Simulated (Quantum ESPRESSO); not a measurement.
Cs2HfF6, space group P-3m1 (No. 164):

```xyz
9
Lattice="6.3607 0.0000 0.0000 -3.1804 5.5086 0.0000 0.0000 0.0000 4.9703" Properties=species:S:1:pos:R:3 pbc="T T T"
Cs     0.0000     3.6724     3.4168
Cs     3.1804     1.8362     1.5536
Hf     0.0000     0.0000     0.0000
F      4.9194     0.8322     3.8692
F     -1.7390     4.6764     1.1011
F      3.1804     3.8442     3.8692
F      0.0000     1.6644     1.1011
F      1.4414     0.8322     3.8692
F      1.7390     4.6764     1.1011
```
The cell was made here from a computed Materials Project entry: Cs1 and its equivalents moved by 0.04 Å along (0.00, 0.00, -1.00), space group kept. The parent is Cs2HfF6 in P-3m1; whether this form has been observed was not checked. Stability against distortions was not tested. The run has no spin polarisation.

```tsv
site	Wyckoff letter	site symmetry
Cs	d	3m
Hf	a	-3m
F	i	m
```

Cores are frozen. Against all-electron runs on small test molecules, this scheme's |Vzz| missed by −6 to +4 % (−29 % in KF) on F. Cs, Hf had no test against all-electron runs. Spin–orbit coupling is left out, a limit on Cs, Hf.

Q: Where does symmetry force the field gradient to vanish or to be axial, and what does a PBE PAW density (pw.x of a modified build of Quantum ESPRESSO, JTH datasets) with the all-electron reconstruction of Petrilli and co-workers give?

A: 
```csv
site,by symmetry,Vzz (a.u.),η_Q
Cs,"axial, η = 0 (an axis of order 3 or more)",-0.098,0.00
Hf,"axial, η = 0 (an axis of order 3 or more)",0.916,0.00
F,η is free,0.259,0.30
```
